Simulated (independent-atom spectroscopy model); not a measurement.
Calculated: specular X-ray reflectivity by Parratt recursion with Névot-Croce roughness and Henke factors; no beam divergence or background; θ is the grazing angle of incidence, not 2θ. Photon energy 17479.3 eV (λ = 0.7093 Å).

Q: A film of ZrO₂ lies on InP (density 4.81 g/cm³, roughness 0.32 nm). What thickness, density and surface roughness give this curve?

```
θ (°)  log₁₀ R
 0.09    -0.01
 0.13    -0.03
 0.17    -1.01
 0.21    -1.79
 0.25    -2.10
 0.29    -2.38
 0.33    -2.79
 0.37    -3.09
 0.41    -3.20
 0.45    -3.43
 0.49    -3.79
 0.53    -4.00
 0.57    -4.06
 0.61    -4.27
 0.65    -4.65
 0.69    -4.83
 0.73    -4.83
 0.77    -5.04
 0.81    -5.49
 0.85    -5.68
 0.89    -5.59
 0.93    -5.78
 0.97    -6.35
 1.01    -6.59
 1.05    -6.35
 1.09    -6.51
 1.13    -7.24
 1.17    -7.63
 1.21    -7.09
 1.25    -7.21
 1.29    -7.99
 1.33    -8.60
 1.37    -7.78
 1.41    -7.85
 1.45    -8.44
 1.49    -8.83
 1.53    -8.38
 1.57    -8.42
 1.61    -8.78
```

A: The curve was made with thickness 12.4 nm, density 5.27 g/cm³ and roughness 0.65 nm. In a fit the fringe spacing fixes the thickness, the fringe contrast, and the critical angle where the film's is the higher one, the density, and the decay at high angle the roughness. Three successive clear minima on this grid, from 1.17° to 1.49°, give λ/(2Δsin θ) ≈ 13 nm without a refraction correction.
